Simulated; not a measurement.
**What DFT gives for Mg2As2C7**

```yaml
crystal:
  lattice:
    - [3.29952, 4.26321, 0.00000]
    - [3.29952, -4.26321, 0.00000]
    - [1.14472, 0.00000, -4.63253]
  atoms:
    - { symbol: C, position: [0.39500, 0.06500, 0.29200] }
    - { symbol: C, position: [0.93500, 0.60500, 0.70800] }
    - { symbol: C, position: [0.60500, 0.93500, 0.70800] }
    - { symbol: C, position: [0.06500, 0.39500, 0.29200] }
    - { symbol: As, position: [0.23000, 0.23000, 0.10800] }
    - { symbol: As, position: [0.77000, 0.77000, 0.89200] }
    - { symbol: C, position: [0.40600, 0.40600, 0.76100] }
    - { symbol: C, position: [0.59400, 0.59400, 0.23900] }
    - { symbol: C, position: [0.00000, 0.00000, 0.00000] }
    - { symbol: Mg, position: [0.30300, 0.69700, 0.50000] }
    - { symbol: Mg, position: [0.69700, 0.30300, 0.50000] }
```

Level: r2SCAN, no spin polarisation; 500 eV; 5×5×6 Γ-centred mesh; fermi-dirac occupations (width 0.1 eV); the program, fixed geometry.

Formation energy: 2.95 eV an atom against the elements' usual phases (free molecules for gases, crystals otherwise, with no correction for O₂ or N₂), so at this geometry it isn't bound against them. Relaxing would lower it.
Contacts: C–As at 1.66 Å: least valence density 1.59 e/Å³ and ELF 0.84 there. Mg–C at 1.99 Å: least valence density 0.39 e/Å³ and ELF 0.14 there. These are pseudo-fields; inside the PAW spheres they differ from the all-electron ones.
Forces: The largest is on C1 (and as large on other atoms): 5.15 eV/Å, components (1.69, 4.41, -2.05). It makes 167° with the line to a nearest neighbour, As5 at 1.66 Å, pointing away from it.
At the Fermi level: It is a metal, with about 6.7 states/eV a cell as the mean within 0.25 eV of the Fermi level, mostly C p (92 %).
Stress: The pressure is 42.8 GPa (compression positive), so with the atoms held at these fractions the cell would first expand; the forces are large, so a full relaxation may end otherwise. The principal stresses 29.8, 42.3, 56.3 GPa differ, so its shape would change too.

Origin: a known structure type with other elements, at an estimated volume, so it need not be a known compound. Caveats: many states at the Fermi level without spin polarisation, so a magnetic state may lie lower; atoms or cell far from equilibrium.

Cost: the run behind this (11 atoms in its input) needed 4.4 min on one thread (processor not recorded). The program was a development build.
